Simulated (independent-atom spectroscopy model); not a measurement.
## X-ray reflectivity of Rh / Sc / MoSe₂ / LiNbO₃ / GaAs

Calculated: specular X-ray reflectivity by Parratt recursion with Névot-Croce roughness and Henke factors; no beam divergence or background; θ is the grazing angle of incidence, not 2θ. Photon energy 6930.3 eV; layers from the top.

```tsv
layer	density (g/cm³)	thickness (nm)	roughness of its top (nm)
Rh	11.25	19.8	0.62
Sc	2.62	2.33	0.78
MoSe₂	5.91	4.04	0.52
LiNbO₃	4.57	12.8	0.97
GaAs	5.32	substrate	0.98
```

```
θ (°)  log₁₀ R
 0.08    -0.01
 0.11    -0.02
 0.14    -0.03
 0.17    -0.03
  0.2    -0.04
 0.23    -0.04
 0.26    -0.05
 0.29    -0.06
 0.32    -0.07
 0.35    -0.08
 0.38    -0.10
 0.41    -0.11
 0.44    -0.14
 0.47    -0.17
  0.5    -0.24
 0.53    -0.36
 0.56    -0.64
 0.59    -1.08
 0.62    -1.07
 0.65    -0.99
 0.68    -1.11
 0.71    -1.47
 0.74    -2.12
 0.77    -1.98
  0.8    -1.62
 0.83    -1.54
 0.86    -1.64
 0.89    -1.92
 0.92    -2.51
 0.95    -3.06
 0.98    -2.40
 1.01    -2.11
 1.04    -2.06
 1.07    -2.17
  1.1    -2.45
 1.13    -2.95
 1.16    -3.60
 1.19    -3.10
 1.22    -2.72
 1.25    -2.59
```

The reflectivity stays below one half from 0.53° on. Away from its ends the grid shows 4 minima deeper than 0.02 in log₁₀ R, and log₁₀ R is -2.6 at 1.25°.
